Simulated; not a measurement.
BeS:
```
CELL_PARAMETERS angstrom
      3.43404     0.00000     0.00000
     -1.71702     2.97397     0.00000
      0.00000     0.00000     5.66121
ATOMIC_POSITIONS crystal
  Be 0.33333 0.66667 0.99947
  S  0.66667 0.33333 0.12553
  Be 0.66667 0.33333 0.49947
  S  0.33333 0.66667 0.62553
```

Relaxed with r²SCAN.

### Question
Give charges and volumes of the independent atoms from Bader basins, with the unnamed program at the r²SCAN level (PAW).

### Answer


| atom | Bader charge (e) | Bader volume (Å³) |
|---|---|---|
| Be1 | +1.67 | 2.0 |
| S2 | -1.67 | 26.9 |

Space group P6_3mc (wurtzite). The start of the workflow was typed in or built on a structure type; neither database checked (COD, Materials Project) lists it. COD files the formula under space group No. 216, so this cell is another polymorph or a model. Its standing as an ambient phase is unchecked. The cell was relaxed with r²SCAN under the symmetry of its start; its stability against distortions is not shown here.

Potentials: the later of the program's two PAW sets.
